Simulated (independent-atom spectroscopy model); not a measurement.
**LaGe₃Ir: calculated X-ray and electron spectroscopy data**

Density 9.122 g/cm³ (from a DFT-relaxed cell); formula mass 549 g/mol; mass fractions La 25.3 %, Ge 39.7 %, Ir 35.0 %.

**X-ray fluorescence.** Simulated primary fluorescence of a thick homogeneous sample (Sherman equation, xraylib cascade cross sections); no secondary enhancement or detector response. Only a fixed set of main lines is modelled (Kα, Kβ; from Sc Lℓ, Lη, Lα, Lβ1-4,6,15, Lγ1-3; from Gd Mα and Mβ, which are rough), and Siegbahn partners within 80 eV are merged at their weighted mean. Lines under 1 keV or 0.3 % are left out.

Conditions: 20.216 keV photons, incidence 30°, take-off 60° from the surface.

```csv
energy (keV),assignment,relative intensity,depth (μm)
1.979,"Ir Mα1,2",0.51,0.43
4.649,"La Lα1,2",1.4,1.8
5.042,La Lβ1,0.97,2.1
5.143,La Lβ3,0.38,2.2
5.384,"La Lβ2,15",0.31,2.4
8.041,Ir Lℓ,1.3,3.6
9.167,"Ir Lα1,2",34.7,4.4
9.650,Ir Lη,0.59,4.8
9.876,"Ge Kα1,2",100.0,5.0
10.510,Ir Lβ4,3.5,5.4
10.525,Ir Lβ6,0.50,5.4
10.708,Ir Lβ1,25.4,5.6
10.868,Ir Lβ3,4.4,5.7
10.919,"Ir Lβ2,15",8.1,5.7
10.980,"Ge Kβ1,3",16.6,5.8
11.101,Ge Kβ2,0.37,5.8
12.513,Ir Lγ1,3.7,4.2
12.841,Ir Lγ2,0.66,4.1
12.924,Ir Lγ3,0.86,4.1
```

The depth is the 1/e sampling depth of each line in this geometry.

**Electron mean free paths.** Calculated: TPP-2M for λ, Dirac partial waves of free atoms for elastic scattering, and the effective attenuation length L = λ(1 − 0.738 ω), ω being the single-scattering albedo. The TPP-2M gap parameter is set to 0, which shortens the paths if the solid is an insulator. Both formulas are extrapolated above 2 keV.

TPP-2M valence count per formula unit: 30; free-electron plasmon energy 20.3 eV.

| energy (eV) | inelastic λ (nm) | elastic (nm) | transport (nm) | albedo | attenuation length (nm) |
| --- | --- | --- | --- | --- | --- |
| 200 | 0.637 | 0.357 | 1.30 | 0.330 | 0.482 |
| 300 | 0.797 | 0.437 | 1.54 | 0.342 | 0.596 |
| 1400 | 2.34 | 0.976 | 6.09 | 0.278 | 1.86 |
| 2430 | 3.61 | 1.32 | 12.1 | 0.229 | 3.00 |
| 3000 | 4.27 | 1.49 | 16.0 | 0.211 | 3.60 |
| 8000 | 9.57 | 2.71 | 64.8 | 0.129 | 8.66 |
| 9010 | 10.6 | 2.92 | 77.2 | 0.121 | 9.64 |
| 10000 | 11.5 | 3.12 | 89.9 | 0.114 | 10.6 |

**Photon attenuation.** Calculated by the mixture rule from the Elam, Ravel and Sieber tables (narrow beam).

```csv
hν (keV),μ/ρ (cm²/g),half-value layer (mm),photo (%),coherent (%),incoherent (%)
2.08,2118,0.000359,99.6,0.4,0.0
8.048,180.8,0.00420,97.9,2.1,0.0
40,13.19,0.0576,95.2,4.0,0.8
42,11.58,0.0656,94.9,4.2,0.9
50,7.331,0.104,93.4,5.0,1.5
51.1,6.923,0.110,93.2,5.2,1.6
59.54,4.625,0.164,91.5,6.0,2.4
356,0.1670,4.55,44.1,6.9,48.9
511,0.1070,7.10,27.9,5.4,66.7
661.7,0.08391,9.06,19.5,4.2,76.4
```
